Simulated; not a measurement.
# NbN, first-principles data

NbN:
```
NbN
1.0
    2.95875     0.00000     0.00000
   -1.47938     2.56236     0.00000
    0.00000     0.00000     5.50655
Nb N
2 2
Direct
  0.66667   0.33333   0.75000
  0.33333   0.66667   0.25000
  0.00000   0.00000   0.50000
  0.00000   0.00000   0.00000
```

Space group P6_3/mmc (No. 194), NiAs type; conventional cell a = 2.9588 Å, b = 2.9588 Å, c = 5.5065 Å, α = 90.00°, β = 90.00°, γ = 120.00°.

Method: PBEsol (plane waves, PAW). The cell and atoms are relaxed at this level. Other levels are named where they apply.

**Cell and energy**

Volume per atom: 10.44 Å³
Density: 8.51 g/cm³
Formation energy from the elements (no fitted shifts): -1.31 eV/atom

**Electronic structure**

Electronic character: metallic (no gap)
Density of states at the Fermi level: 0.19 states/eV per atom (mean over ±0.08 eV)
Gap with spin–orbit coupling: none (metallic)

**Mechanics**

* **Bulk modulus (Birch–Murnaghan fit)**: 341 GPa
* **Pressure derivative B′**: 4.3
* **Elastic constants (relaxed ions, GPa)**: C11 = 621, C12 = 221, C13 = 181, C33 = 662, C44 = 211
* **Mechanical stability**: stable (all eigenvalues of C positive)
* **Hill bulk and shear moduli**: 341 and 212 GPa
* **Young's modulus**: 527 GPa
* **Poisson's ratio**: 0.24
* **Debye temperature from the elastic constants**: 755 K

**Charges**

- Bader charges: Nb +1.59, N -1.59 e

The workflow started from a Materials Project entry (that database holds measured and hypothetical structures alike); the Crystallography Open Database files this formula in space group No. 194, but the cells were not matched. It is not the phase usual at ambient conditions (space group No. 225). The cell was relaxed with PBEsol under the symmetry of its start; its stability against distortions is not shown here. The run is not spin-polarised. As this level gives no gap, shear constants depend on the k-mesh and smearing (Fermi–Dirac, 0.1 eV here). The references are the lowest solids computed at this level, not always the standard phases (solids in place of the gases). Spin–orbit coupling is left out wherever it is not named.

Potentials: the later of the program's two PAW sets.
